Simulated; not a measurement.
# How much do the gradients of MgTi2Tl2P2S10 depend on the method?

Cell: a Materials Project structure (computed, not necessarily an observed phase), taken as it stands.

Space group P-1 (No. 2); a = 6.5324, b = 7.1998, c = 9.7425 Å, α = 110.19°, β = 98.13°, γ = 90.29°.

```csv
site,Wyckoff,site symmetry,x,y,z
Mg,1a,-1,0.0000,0.0000,0.0000
Ti,2i,1,0.5010,0.2917,0.0025
Tl,2i,1,0.7046,0.7105,0.4341
P,2i,1,0.2803,0.8793,0.7387
S8,2i,1,0.1533,0.6948,0.8356
S9,2i,1,0.3564,0.5682,0.1486
S10,2i,1,0.4085,0.0790,0.1685
S12,2i,1,0.1542,0.1530,0.8353
S13,2i,1,0.7651,0.2220,0.4813
```

One atom of each set is listed.

First run. All values are calculated (DFT, PBE, plane waves and PAW, scalar-relativistic, collinear spin, 420 eV cutoff, Γ-centred 5×5×4 k-points, Fermi–Dirac smearing 0.05 eV), not measured. Start moments as typed (μB): 1 on each Ti, none on the rest.

| site | V_zz (10²¹ V/m²) | η | m (μB) |
| --- | --- | --- | --- |
| Mg | 2.96 | 0.20 | 0.01 |
| Ti | -5.28 | 0.80 | 0.66 |
| Tl | -8.39 | 0.72 | 0.00 |
| P | -3.02 | 0.26 | 0.02 |
| S8 | 16.15 | 0.06 | 0.00 |
| S9 | 6.15 | 0.21 | -0.02 |
| S10 | 16.66 | 0.12 | 0.00 |
| S12 | 15.96 | 0.06 | 0.00 |
| S13 | 17.25 | 0.03 | 0.01 |

Second run. The same atoms and settings, except that the functional is r2SCAN and the cutoff is 500 eV.

Q: Given the first result, estimate the second.

A: 

```json
{"site": "Mg", "V_zz": "3.03", "η": "0.17", "change of V_zz": "+0.07", "m (μB)": "0.01"}
{"site": "Ti", "V_zz": "-5.82", "η": "0.60", "change of V_zz": "-0.54", "m (μB)": "0.74"}
{"site": "Tl", "V_zz": "-8.51", "η": "0.66", "change of V_zz": "-0.12", "m (μB)": "0.00"}
{"site": "P", "V_zz": "-3.18", "η": "0.31", "change of V_zz": "-0.16", "m (μB)": "0.01"}
{"site": "S8", "V_zz": "17.03", "η": "0.06", "change of V_zz": "+0.88", "m (μB)": "0.00"}
{"site": "S9", "V_zz": "6.09", "η": "0.26", "change of V_zz": "-0.06", "m (μB)": "-0.05"}
{"site": "S10", "V_zz": "17.17", "η": "0.10", "change of V_zz": "+0.51", "m (μB)": "-0.01"}
{"site": "S12", "V_zz": "16.85", "η": "0.05", "change of V_zz": "+0.89", "m (μB)": "0.00"}
{"site": "S13", "V_zz": "17.76", "η": "0.02", "change of V_zz": "+0.51", "m (μB)": "0.00"}
```

The largest change of V_zz is on S12, from 15.96 to 16.85. In per cent, |V_zz| changes by +2 on Mg, +10 on Ti, +1 on Tl, +5 on P, -1 to +6 on S (all sites that start above 2). Where |V_zz| stays above 0.1, η moves most on Ti, from 0.80 to 0.60. The absolute magnetisation of the cell goes from 2.3 to 2.5 μB. The first run finds no gap above 0.1 eV, the second does.

Spin–orbit coupling is left out, which by the program's warning shifts gradients at and beside heavy atoms such as Tl by some per cent, and by up to a factor of two. All moments are parallel here, as the start or the cell imposes; many such compounds order antiparallel, where fields and spin densities carried over to other atoms largely cancel.
For the first run: With no gap above 0.1 eV, as in a metal, the gradients can converge slowly in k. Semilocal functionals can leave a metal where correlation in the d or f shell opens a gap in the real compound, and that would change the values at and beside Ti. The magnetic order is the one that the run reached from its start moments, not necessarily the measured one (the real compound may not order at all).
For the second run: The largest force is 0.3 eV/Å, so the atoms aren't at the calculated equilibrium and relaxing them would move these values. The program didn't check the stability of this electronic state in full, so a lower one may lie near. With a gap of 0.24 eV under a smearing of 0.05 eV the band edges are partly filled, so small gradients can hang on the smearing and the k-mesh. The magnetic order is the one that the run reached from its start moments, not necessarily the measured one.

Timing: of two timed runs behind this (inputs of 17 atoms), the shorter took 11 min of wall time and the longer 18 min, on 2 threads of Intel Xeon at 2.5 GHz (Skylake/Cascade Lake). Launch command: `dft run input.yaml --threads 2 --pin off --max-ram 5120MiB --backend cpu --events-out ev --progress --plain --runs-dir out`. The hosts were shared, and the program was a development build.
